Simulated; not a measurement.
A starting guess for AgW:

```
CELL_PARAMETERS angstrom
      1.60010    -4.86542     0.00000
      1.60010     4.86542     0.00000
      0.00000     0.00000     4.01592
ATOMIC_POSITIONS crystal
  Ag 0.63900 0.36100 0.25000
  W  0.91800 0.08200 0.25000
  Ag 0.36100 0.63900 0.75000
  W  0.08200 0.91800 0.75000
```

Task: What pressure and largest force component does PBE in a plane-wave PAW code find here?

Result: 35.5 GPa and 2.23 eV/Å.

Task: Cell and atoms are relaxed under the start's symmetry. What changes?

Result: The volume grows by 9.2 % and the energy changes by -758 meV/atom; space group Cmcm. Structure at the end of this first relaxation, on a coarse k-mesh:
```
CELL_PARAMETERS angstrom
      1.36088    -5.55337     0.00000
      1.36088     5.55337     0.00000
      0.00000     0.00000     4.51620
ATOMIC_POSITIONS crystal
  Ag 0.68462 0.31538 0.25000
  W  0.94190 0.05810 0.25000
  Ag 0.31538 0.68462 0.75000
  W  0.05810 0.94190 0.75000
```

The start of the workflow was typed in or built on a structure type; neither database checked (COD, Materials Project) lists it. Whether it is the stable phase at ambient conditions was not checked. Symmetry was held in the PBE relaxation; whether a distortion lowers the energy is not shown. The run is not spin-polarised. Its formation energy is positive at this level, so the cell may be metastable or incomplete. Spin–orbit coupling is left out wherever it is not named.

Potentials: the later of the program's two PAW sets.
